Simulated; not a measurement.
Relaxed-ion elastic tensor of LiTaO3 in space group R3c (No. 161; Li on 6a, Ta on 6a, O on 18b) in GPa (Voigt order), plane-wave PAW r²SCAN; density 7.46 g/cm³, 10.50 Å³ per atom.

```
 243  52.9  85.4  -8.6   0.0   0.0
52.9   243  85.4   8.6   0.0   0.0
85.4  85.4   287   0.0   0.0   0.0
-8.6   8.6   0.0  97.5   0.0   0.0
 0.0   0.0   0.0   0.0  97.5  -8.6
 0.0   0.0   0.0   0.0  -8.6  95.1
```

Task: Is the crystal mechanically stable?

Result: Yes: the smallest eigenvalue of C is 87.7 GPa.

Task: Work out the Voigt, Reuss and Hill averages.

Result: K_V = 136, K_R = 133, K_H = 134; G_V = 94.7, G_R = 93.6, G_H = 94.1 GPa.

Task: Give Young's modulus, Poisson's ratio, Pugh's ratio and the universal anisotropy index.

Result: E = 9KG/(3K + G) = 229 GPa; ν = 0.22; K/G = 1.43 (brittle by the Pugh limit of 1.75); A_U = 5G_V/G_R + K_V/K_R − 6 = 0.08.

Task: Estimate the sound speeds and the Debye temperature.

Result: v_l = √((K + 4G/3)/ρ) = 5900 m/s, v_t = √(G/ρ) = 3550 m/s, mean 3930 m/s; Θ = (h/k)(3n/4πV)^(1/3) v_m = 534 K.

Task: Solve the Christoffel equation for the three sound speeds along x, y, z.

Result: Eigenvalues of C_ijkl n_j n_l equal ρv² (piezoelectric stiffening left out). In km/s, slowest first: x 3.43, 3.75, 5.71; y 3.57, 3.61, 5.72; z 3.62, 3.62, 6.20.

Task: How much does each axis shrink under pressure?

Result: Linear compressibilities β_i = Σ_j S_ij (j = 1 to 3): x 2.9, y 2.9, z 1.8 per TPa.

The r²SCAN relaxation kept the symmetry of its start; of distortions, only those at the zone centre were tested. No spin polarisation was allowed. Spin–orbit coupling is left out wherever it is not named.

Potentials: the earlier of the program's two PAW sets.
